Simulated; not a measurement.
PbS (rock salt), conventional cell a = b = c = 6.0092 Å, α = β = γ = 90.00°. The calculation uses the primitive cell of 2 atoms, to which meshes and values per cell refer.

Equation-of-state scan: isotropic scaling of the cell above, V₀ being its volume. Symmetry pins the atoms to their sites.

Computed with PBE (plane waves to 420 eV, PAW, scalar-relativistic). k mesh 10×10×10 (Γ-centred), Fermi-Dirac smearing 0.05 eV. Energies are smeared free energies. PbS was relaxed with its symmetry unable to fall. Spin-orbit coupling is left out, though Pb is heavy. The relaxation of PbS began in P3_121 and ended in rock salt (Fm-3m). ΔE is measured from the relaxed starting cell.

```
V (Å³/atom)  ΔE (meV/atom)
-----------  -------------
24.412                53.6
25.090                28.7
25.768                12.2
26.446                 2.9
27.124                 0.0
27.802                 2.7
28.480                10.3
29.158                22.2
29.837                37.8
```

Problem. What is the fitted pressure derivative B₀′?

Solution. 4.3.

Problem. What bulk modulus B₀ follows from a third-order Birch-Murnaghan fit?

Solution. 52.7 GPa. Check by three points about V = 27.124 Å³/atom, step 0.678: d²E/dV² ≈ (2.9 − 2·0.0 + 2.7) meV / 0.678² = 0.0122 eV/Å⁶, and V·d²E/dV² × 160.2 = 52.9 GPa.

(Under strain, the slope of the energy per volume gives the stress and its curvature an elastic modulus.)
